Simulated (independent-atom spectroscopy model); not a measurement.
# SmBiS₃: ion backscattering

Material: SmBiS₃, density 6.227 g/cm³ (from a DFT-relaxed cell). Calculated for a thin film: kinematic factor at the mean atomic weight, Rutherford cross section in the laboratory frame with L'Ecuyer screening, area = atoms × cross section. Energy loss, isotope splitting and nuclear resonances are left out, resolution is ideal, and atoms about as light as the ion give no peak.

Conditions: 3 MeV ⁷Li ions, scattering angle 120°.

```
energy (keV)  assignment  relative intensity  kinematic factor  cross section (b/sr)
        1537           S                10.7            0.5124                 0.557
        2608          Sm                56.1            0.8693                  8.72
        2712          Bi               100.0            0.9041                  15.6
```
